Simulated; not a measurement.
BeNi (CsCl type, Pm-3m) at seven volumes, the unnamed program at the LDA level (PAW), scaled uniformly. One row is withheld.

| V (Å³/atom) | P (GPa) |
|---|---|
| 7.586 | ? |
| 7.836 | 15.03 |
| 8.086 | 6.91 |
| 8.336 | -0.02 |
| 8.586 | -5.96 |
| 8.836 | -11.04 |
| 9.086 | -15.38 |

Q: Fit the shown pressures and predict the withheld one.

A: P = (3/2)B₀(x^(7/2) − x^(5/2))[1 + (3/4)(B′ − 4)(x − 1)] with x = (V₀/V)^(2/3). Least squares on the six rows gives V₀ = 8.335 Å³/atom, B₀ = 214 GPa, B′ = 4.21. At V = 7.586, x = 1.0648 and P = 24.58 GPa. The run itself gave 24.54 GPa.

The first step of the workflow began from a Materials Project structure. BeNi is a known ordered intermetallic of the CsCl type. The LDA relaxation kept the symmetry of its start; of distortions, only those at the zone centre were tested. No spin polarisation was allowed.

Potentials: the later of the program's two PAW sets.
